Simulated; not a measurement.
# MoPd: distorted cells

Level of theory: DFT PBE, scalar-relativistic, plane waves, PAW.

Plane waves to 420 eV, a k mesh through Γ of 14×14×8 on the computed 2-atom cell and Gaussian smearing (0.10 eV); no spin polarisation.

Reference cell:

```yaml
crystal:
  lattice:
    - [2.79390, 0.00000, 0.00000]
    - [-1.39695, 2.41958, 0.00000]
    - [0.00000, 0.00000, 4.56637]
  atoms:
    - { symbol: Mo, position: [0.66667, 0.33333, 0.50000] }
    - { symbol: Pd, position: [0.33333, 0.66667, 0.00000] }
```

Each variant moves atoms of this cell by the vectors given, if any (Å), and then applies a symmetric strain (tensor components, Cartesian axes). The reference cell isn't relaxed at this level. Energies are per atom at zero smearing, counted from the lowest variant. Pressure is positive in compression.

1. strain (xx yy zz yz xz xy, %) 4.01 4.95 3.44 -0.01 -0.55 -1.00; moves: Mo1 (-0.001, 0.072, -0.131); Pd2 (0.001, -0.072, 0.131)
2. strain (xx yy zz yz xz xy, %) 2.00 3.02 1.63 -2.00 -1.16 0.88; moves: Mo1 (0.130, -0.075, 0.000); Pd2 (-0.130, 0.075, 0.000)
3. strain (xx yy zz yz xz xy, %) 0.76 1.59 2.68 -0.87 0.99 0.21; moves: Mo1 (0.041, -0.034, -0.028); Pd2 (-0.041, 0.034, 0.028)

```
result  ΔE (meV/atom) P (GPa) largest force (eV/Å)
     A           76.6   -12.23                  0.78
     B            0.0   -10.81                  0.46
     C          208.2   -15.55                  1.39
```

Question: Which variant gave which result?

Answer: A is 2, B is 3, C is 1. The pressure falls as the cell grows: from the smallest volume to the largest the variants are 3, 2, 1.

Timing: 3 timed runs behind this (PBE single point; inputs of 2 atoms) took 62 to 90 s of wall time each, on one thread (processor not recorded). The program was a development build.
